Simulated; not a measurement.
A run. Input:

Input:
```yaml
crystal:
  lattice:
    - [5.1130077386, 0.0, 0.0]
    - [0.0, 5.1130077386, 0.0]
    - [0.0, 0.0, 5.1130077386]
  atoms:
    - { symbol: Nb, position: [0.5, 0.25, 0.0] }
    - { symbol: Nb, position: [0.5, 0.75, 0.0] }
    - { symbol: Nb, position: [0.25, 0.0, 0.5] }
    - { symbol: Nb, position: [0.75, 0.0, 0.5] }
    - { symbol: Nb, position: [0.0, 0.5, 0.25] }
    - { symbol: Nb, position: [0.0, 0.5, 0.75] }
    - { symbol: Ir, position: [0.5, 0.5, 0.5] }
    - { symbol: Ir, position: [0.0, 0.0, 0.0] }
kpoints:
  mp_grid: { grid: [8, 8, 8] }
  band_path:
    path:
      - [[0.0, 0.0, 0.0], [0.0, 0.5, 0.0], [0.5, 0.5, 0.0], [0.0, 0.0, 0.0], [0.5, 0.5, 0.5], [0.0, 0.5, 0.0]]  # Γ-X-M-Γ-R-X
      - [[0.5, 0.5, 0.5], [0.5, 0.5, 0.0]]  # R-M
    npoints: 18
basis: { xc_grid: 2 }
hamiltonian:
  xc: pbesol
  pseudopotentials: { kind: paw }
scf:
  n_extra_bands: 16
  convergence: { dr2_threshold: 0.0000000001 }
  occupations: { method: gaussian, width: 0.1 }
checkpoint: { write: metal.run }
output:
  forces: true
  stress: true
  eigenvalues: true
  cutoff_correction: 700 eV
  dos:
    e_range: [-15.0, 12.0]
    de: 0.05
    nscf_kmesh: { grid: [12, 12, 12] }
    projected: { site_lists: { cell: [Ir, Nb] } }
```

Output (shortened):

```
Pseudopotential: Nb, paw, valence charge 13
Pseudopotential: Ir, paw, valence charge 17
Functional definition: PBEsol
Crystal: 8 atoms, lattice volume = 133.669 Å³
Basis set: ecut = 420 eV, 2553 PW (Γ), exchange–correlation on 72×72×72 points (8 copies of the dense FFT grid, shifted against one another)
Bands: 72, of which v1, the nominal top of the filled ones, is band 56 counted from 1 (55 counted from 0)
Symmetry: 48 space group operations
Space group: Pm-3n (ITA 223), of the structure as read, at distance tolerance 5.1e-5 Å
k-points: 35 of 512
SCF iter   1: F=—  HF=-50574.235564 eV  |F-HF|=—  |Δ(HF+E_count)|=         —  Δρ=1.14e-2  dr2=2.20e-1  ethr=1.77e-3  ⟨swp⟩=4.9  Hψ=7980  notcnv=0  defer=15
preconditioner: auto → Kerker (q_TF=auto, 2.649 Å⁻¹)
SCF iter   2: F=—  HF=-50574.213397 eV  |F-HF|=—  |Δ(HF+E_count)|=   2.22e-2  Δρ=5.84e-3  dr2=5.49e-2  ethr=1.96e-4  ⟨swp⟩=1.0  Hψ=2905  notcnv=0  defer=37
SCF iter   3: F=—  HF=-50574.205224 eV  |F-HF|=—  |Δ(HF+E_count)|=   8.17e-3  Δρ=6.23e-4  dr2=3.74e-4  ethr=4.90e-5  ⟨swp⟩=2.0  Hψ=2793  notcnv=0  defer=37
SCF iter   4: F=—  HF=-50574.205195 eV  |F-HF|=—  |Δ(HF+E_count)|=   2.88e-5  Δρ=8.76e-5  dr2=1.50e-5  ethr=3.34e-7  ⟨swp⟩=2.1  Hψ=4023  notcnv=0  defer=37
SCF iter   5: F=—  HF=-50574.205169 eV  |F-HF|=—  |Δ(HF+E_count)|=   2.64e-5  Δρ=1.68e-5  dr2=3.10e-7  ethr=1.34e-8  ⟨swp⟩=2.1  Hψ=2795  notcnv=0  defer=37
SCF iter   6: F=—  HF=-50574.205167 eV  |F-HF|=—  |Δ(HF+E_count)|=   1.83e-6  Δρ=2.82e-6  dr2=6.89e-9  ethr=2.76e-10  ⟨swp⟩=2.0  Hψ=3059  notcnv=0  defer=37
SCF iter   7: F=—  HF=-50574.205167 eV  |F-HF|=—  |Δ(HF+E_count)|=  9.31e-10  Δρ=3.86e-7  dr2=1.11e-10  ethr=6.15e-12  ⟨swp⟩=2.0  Hψ=3021  notcnv=0  defer=37
SCF iter   8: F=-50574.205167 eV  HF=-50574.205167 eV  |F-HF|=7.28e-12  |Δ(HF+E_count)|=    0.00e0  Δρ=7.06e-8  dr2=6.33e-12  ethr=1.00e-12  ⟨swp⟩=7.6  Hψ=8329  notcnv=0
SCF 1 converged in 8 iterations: F = -50574.205167 eV  dr2 = 6.33e-12
NSCF: frozen V_eff on 110 k-points
NSCF: frozen V_eff on 84 k-points
SCF converged after 8 iterations
Free energy (F): -50574.205167 eV
Harris-Foulkes:  -50574.205167 eV  (|F-HF|=7.28e-12)
Internal energy: -50574.180858 eV  (E = F + TS)
E sigma→0 (E₀):  -50574.193013 eV
Entropy (-TS):   -0.024309 eV (-3.039 meV/atom)
Estimated correction to a cutoff of 700 eV: -0.008474 eV
Fermi energy:    19.949979 eV
--- Per-component energies (eV) ---
  E_band       = -623.751482
  E_kinetic    = 3616.807479
  E_local      = -6640.668700  (includes V_loc(G=0)·N_el)
  E_nonlocal   = 876.650073
  E_hartree    = 2261.466118
  E_xc         = -1583.025378
  E_vxc        = -1878.510005  (∫ρ·V_xc dr)
  E_paw        = -36282.774358  (= ΣΔE_a)
  E_vpaw       = -1120.962847  (= ΣTr[D̂ρ^β])
  E_aug_tail   = 0.000161  (compensation charges beyond the density's cutoff)
  E_ewald      = -12824.299076
  E_core_change = 1.662823  (= ΣΔE_core)
  E_smearing   = -0.024309  (= −TS)
  E_closure    = 0.000000  (closes the sum)
  Σ components = -50574.205167   (vs F -50574.205167, Δ=0.00e0)
  [band-id]    e_kinetic+e_local+e_nonlocal+2·e_hartree+e_vxc+e_vpaw+e_augmentation_tail = -623.751603   (vs E_band -623.751482, Δ=-1.21e-4)
--- Forces (eV/Å), atoms counted from 1 ---
  atom   1  Nb     0.00000000     0.00000000     0.00000000
  atom   2  Nb     0.00000000     0.00000000     0.00000000
  atom   3  Nb     0.00000000     0.00000000     0.00000000
  atom   4  Nb     0.00000000     0.00000000     0.00000000
  atom   5  Nb     0.00000000     0.00000000     0.00000000
  atom   6  Nb     0.00000000     0.00000000     0.00000000
  atom   7  Ir     0.00000000     0.00000000     0.00000000
  atom   8  Ir     0.00000000     0.00000000     0.00000000
  max |Σ_I F_I| component: 3.02e-17 eV/Å
--- Stress (GPa, compression-positive) ---
       -0.001594       0.000000       0.000000
        0.000000      -0.001594       0.000000
        0.000000       0.000000      -0.001594
  P = ⅓ Tr σ = -0.0016 GPa (-0.016 kbar)
--- Band table (eV; the first three rows and the last of 35) ---
  k-point 0: bands = ["-72.4307", "-72.4307", "-34.8358", "-34.7249", "-34.7249", "-34.4181", "-34.4181", "-34.4181", "-29.2473", "-29.2473", "-29.2473", "-29.2472", "-29.2472", "-29.2472", "-11.9366", "-11.9366", "-11.7278", "-11.1404", "-11.1404", …
  k-point 1: bands = ["-72.4307", "-72.4307", "-34.8293", "-34.7284", "-34.7162", "-34.4313", "-34.4180", "-34.4180", "-29.2474", "-29.2474", "-29.2473", "-29.2473", "-29.2469", "-29.2468", "-11.9331", "-11.8959", "-11.7007", "-11.1388", "-11.1388", …
  k-point 2: bands = ["-72.4307", "-72.4307", "-34.8127", "-34.7382", "-34.6892", "-34.4684", "-34.4179", "-34.4179", "-29.2478", "-29.2478", "-29.2473", "-29.2473", "-29.2457", "-29.2457", "-11.9231", "-11.8602", "-11.5367", "-11.1352", "-11.1352", …
  k-point 34: bands = ["-72.4307", "-72.4307", "-34.5945", "-34.5945", "-34.5945", "-34.5945", "-34.5945", "-34.5945", "-29.2448", "-29.2448", "-29.2448", "-29.2448", "-29.2448", "-29.2448", "-11.0606", "-11.0606", "-10.9230", "-10.9230", "-10.9230", …
```

Cost: very roughly 70 core-seconds on shared cores.

The first step of the workflow began from a Materials Project structure, measured or hypothetical; the Crystallography Open Database files this formula in space group No. 223, but the cells were not matched. Its standing as an ambient phase is unchecked. The cell was relaxed with PBEsol under the symmetry of its start; of distortions, only those at the zone centre were tested. The run is not spin-polarised. Scalar-relativistic: spin–orbit coupling is off unless named, which matters more the heavier the elements.

Potentials: the later of the program's two PAW sets.

The program is a plane-wave DFT code.
